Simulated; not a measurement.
**Field gradients at the nuclei in Ca2Ga2SiO7**

The cell is a Materials Project structure (computed, not necessarily an observed phase).

Space group P2_1 (No. 4); a = 5.1685, b = 7.8936, c = 7.9185 Å, β = 90.12°.

```csv
site,Wyckoff,site symmetry,x,y,z
Ca1,2a,1,0.5168,0.3429,0.9227
Ca3,2a,1,0.5144,0.6642,0.6024
Ga5,2a,1,0.0002,0.5015,0.2511
Ga7,2a,1,0.9651,0.1430,0.1070
Si,2a,1,0.9460,0.8571,0.3940
O11,2a,1,0.1926,0.4888,0.7423
O13,2a,1,0.1981,0.4059,0.4243
O15,2a,1,0.2175,0.5869,0.0890
O17,2a,1,0.7810,0.3375,0.1693
O19,2a,1,0.8046,0.6731,0.3497
O21,2a,1,0.3126,0.1395,0.1152
O23,2a,1,0.2578,0.8596,0.3956
```

One atom of each set is listed.

Level of theory: DFT, r2SCAN, plane waves and PAW, scalar-relativistic, 500 eV cutoff, Γ-centred 5×3×3 k-points, Fermi–Dirac smearing 0.02 eV.

C_Q = eQV_zz/h, which is 24.18 MHz for Q = 1 b and V_zz = 10²¹ V/m²; η = (V_xx − V_yy)/V_zz.

Ca-43: I = 7/2, Q = -40.80 mb; ⁶⁹Ga: I = 3/2, Q = 171.0 mb; O-17: I = 5/2, Q = -25.58 mb. Nuclear quadrupole moments: year-2017 set (Pyykkö).

```json
{"site": "Ca1", "atoms": "2", "first shell": "8 O at 2.38–3.03 Å", "V_xx, V_yy, V_zz (10²¹ V/m²)": "1.18, 2.31, -3.49", "η": "0.32", "C_Q (MHz)": "3.45"}
{"site": "Ca3", "atoms": "2", "first shell": "8 O at 2.41–2.97 Å", "V_xx, V_yy, V_zz (10²¹ V/m²)": "0.79, 2.02, -2.81", "η": "0.44", "C_Q (MHz)": "2.77"}
{"site": "Ga5", "atoms": "2", "first shell": "4 O at 1.84–1.87 Å", "V_xx, V_yy, V_zz (10²¹ V/m²)": "-0.57, -3.43, 4.00", "η": "0.71", "C_Q (MHz)": "16.5"}
{"site": "Ga7", "atoms": "2", "first shell": "4 O at 1.80–1.89 Å", "V_xx, V_yy, V_zz (10²¹ V/m²)": "2.12, 6.58, -8.69", "η": "0.51", "C_Q (MHz)": "-35.9"}
{"site": "Si", "atoms": "2", "first shell": "4 O at 1.61–1.67 Å", "V_xx, V_yy, V_zz (10²¹ V/m²)": "1.48, 1.58, -3.06", "η": "0.03", "C_Q (MHz)": "–"}
{"site": "O11", "atoms": "2", "first shell": "1 Si at 1.66 Å, 1 Ga at 1.89 Å, angle 129°; also 2 Ca at 2.43–2.48 Å", "V_xx, V_yy, V_zz (10²¹ V/m²)": "-1.12, -4.04, 5.16", "η": "0.57", "C_Q (MHz)": "-3.19"}
{"site": "O13", "atoms": "2", "first shell": "1 Si at 1.67 Å, 1 Ga at 1.87 Å, angle 119°; also 2 Ca at 2.43–2.97 Å", "V_xx, V_yy, V_zz (10²¹ V/m²)": "-0.57, -4.83, 5.40", "η": "0.79", "C_Q (MHz)": "-3.34"}
{"site": "O15", "atoms": "2", "first shell": "2 Ga at 1.84–1.87 Å, angle 111°; also 2 Ca at 2.45–2.80 Å", "V_xx, V_yy, V_zz (10²¹ V/m²)": "0.59, 4.97, -5.56", "η": "0.79", "C_Q (MHz)": "3.44"}
{"site": "O17", "atoms": "2", "first shell": "2 Ga at 1.84–1.87 Å, 1 Ca at 2.38 Å; also 1 Ca at 2.74 Å", "V_xx, V_yy, V_zz (10²¹ V/m²)": "0.46, 4.94, -5.40", "η": "0.83", "C_Q (MHz)": "3.34"}
{"site": "O19", "atoms": "2", "first shell": "1 Si at 1.66 Å, 1 Ga at 1.86 Å, angle 119°; also 2 Ca at 2.50–3.03 Å", "V_xx, V_yy, V_zz (10²¹ V/m²)": "-0.37, -5.05, 5.42", "η": "0.86", "C_Q (MHz)": "-3.35"}
{"site": "O21", "atoms": "2", "first shell": "1 Ga at 1.80 Å; also 3 Ca at 2.41–2.52 Å", "V_xx, V_yy, V_zz (10²¹ V/m²)": "-3.23, -3.90, 7.13", "η": "0.09", "C_Q (MHz)": "-4.41"}
{"site": "O23", "atoms": "2", "first shell": "1 Si at 1.61 Å; also 3 Ca at 2.61–2.78 Å, 2 Ga at 3.30–3.33 Å", "V_xx, V_yy, V_zz (10²¹ V/m²)": "-1.62, -2.58, 4.19", "η": "0.23", "C_Q (MHz)": "-2.59"}
```

At O21 V_zz points along its bond to Ga (within 5°). At O23 V_zz points along its bond to Si (within 3°).

Si has no stable isotope with a ground-state quadrupole moment in the table, so no C_Q is given.

At this cell the principal stresses reach 5 GPa in size with r2SCAN, which can matter for small gradients. The largest force is 0.5 eV/Å, so the atoms aren't at the calculated equilibrium and relaxing them would move these values.

Timing: a run of the calculation behind this (24 atoms in its input) took 2.4 min (wall time) on one thread of AMD EPYC 7R13 (Zen 3). Launch command: `dft run input.yaml --threads 1 --pin off --max-ram 2560MiB --backend cpu --events-out ev --progress --plain --runs-dir out`. The host was shared with other jobs. The program was a development build.
